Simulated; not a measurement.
Ge in space group P6_3/mmc (No. 194; Ge on 4e, Ge on 4f) under volume change, DFT-r²SCAN with PAW potentials, shape and atoms relaxed at each volume.

| V (Å³/atom) | E − E(relaxed) (meV/atom) | P (GPa) | gap on the k-mesh (eV) |
|---|---|---|---|
| 20.736 | ___ | ___ | ___ |
| 21.419 | 20.7 | 5.15 | 0.47 |
| 22.103 | 4.9 | 2.36 | 0.37 |
| 22.787 | 0.0 | 0.00 | 0.27 |
| 23.470 | ___ | ___ | ___ |
| 24.154 | 16.1 | -3.53 | 0.00 |
| 24.837 | 34.2 | -4.93 | 0.00 |

Q: Complete the blanks.

A: 
- 20.736, E − E(relaxed) (meV/atom): 49.6
- 20.736, P (GPa): 8.48
- 20.736, gap on the k-mesh (eV): 0.57
- 23.470, E − E(relaxed) (meV/atom): 4.3
- 23.470, P (GPa): -1.98
- 23.470, gap on the k-mesh (eV): 0.07

Q: What does a third-order Birch–Murnaghan fit give for V₀, B₀ and B′?

A: V₀ = 22.79 Å³/atom, B₀ = 70.9 GPa, B′ = 5.0.

The workflow started from a Materials Project entry (that database holds measured and hypothetical structures alike); the Crystallography Open Database copy checked does not list it. It is not the phase usual at ambient conditions (space group No. 227). The r²SCAN relaxation kept the symmetry of its start; of distortions, only those at the zone centre were tested. Scalar-relativistic: spin–orbit coupling is off unless named, which matters more the heavier the elements.

Potentials: the earlier of the program's two PAW sets. The files were generated under PBE; for other functionals the program regenerates the frozen cores, and for LDA and PBEsol the local potential too.
